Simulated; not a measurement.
## PaAg in the NaTl-type structure

Computed with an electronic-structure code (plane waves, PAW, 420 eV cutoff): LDA, scalar-relativistic, collinear spin, Γ-centred 8×8×8 mesh, 0.05 eV Gaussian smearing; PAW files: the program's generated set soft_2.

```
Pa Ag
1.0
     0.00000    3.44240    3.44240
     3.44240    0.00000    3.44240
     3.44240    3.44240    0.00000
Pa Ag
2 2
Direct
  0.75000 0.75000 0.75000
  0.50000 0.50000 0.50000
  0.00000 0.00000 0.00000
  0.25000 0.25000 0.25000
```

This is a trial structure made by placing the elements on a prototype's sites, so it needn't be the stable form.

Magnetic state: non-magnetic, site spin moments none.

The cell above was scaled in volume, its shape and atoms being fixed by the lattice's symmetry. Energies are counted from the cell above.

```json
{"V (Å³/atom)": "19.58", "ΔE (meV/atom)": "12.3", "P (GPa)": "4.7", "largest moment (μB)": "0.43"}
{"V (Å³/atom)": "19.99", "ΔE (meV/atom)": "3.5", "P (GPa)": "2.6", "largest moment (μB)": "0.05"}
{"V (Å³/atom)": "20.40", "ΔE (meV/atom)": "0.0", "P (GPa)": "0.0", "largest moment (μB)": "0.00"}
{"V (Å³/atom)": "20.80", "ΔE (meV/atom)": "3.0", "P (GPa)": "-2.4", "largest moment (μB)": "0.00"}
{"V (Å³/atom)": "21.21", "ΔE (meV/atom)": "11.8", "P (GPa)": "-4.6", "largest moment (μB)": "0.00"}
```

Problem. Can a bulk modulus be trusted from these points?

Solution. No. The site moments jump between neighbouring points, so the points belong to different magnetic states and not to one curve.

The magnetic state changes along the curve.

These numbers lack spin–orbit coupling. The starting moments died out; a magnetic state reached from other starts isn't excluded. The run is a metal.

Cost: 5 of the runs behind this (inputs of 4 atoms) needed 13 to 38 s of wall time each (median 14 s), on 4 threads (processor not recorded). The program was a development build.
